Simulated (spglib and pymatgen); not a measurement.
An unreduced description of a crystal follows.

```yaml
crystal:
  lattice:
    - [3.52102, -1.47420, 3.23163]
    - [-2.79367, 2.16260, 0.16015]
    - [-4.10924, 0.13876, 4.54051]
  atoms:
    - { symbol: Ga, position: [0.53298, 0.72391, 0.35961] }
    - { symbol: Ni, position: [0.53298, 0.22391, 0.85961] }
    - { symbol: Ni, position: [0.03298, 0.72391, 0.35961] }
    - { symbol: Ni, position: [0.03298, 0.22391, 0.85961] }
```

Q: What is the symmetry of this crystal? Give space group, standard cell and sites.

A: Cubic, point group m-3m, Pearson symbol cP4, Cu3Au type structure; the primitive cell holds 4 atoms. Sites, in one of the equivalent choices of origin:

Space group Pm-3m (No. 221); a = b = c = 3.5365 Å, α = β = γ = 90.00°

```
atom  site  symmetry       x       y       z
----  ----  --------  ------  ------  ------
Ga      1a      m-3m  0.0000  0.0000  0.0000
Ni      3c    4/mm.m  0.0000  0.5000  0.5000
```

Structure: Materials Project mp-815, relaxed with DFT. By spglib and pymatgen, symprec 0.01 Å.
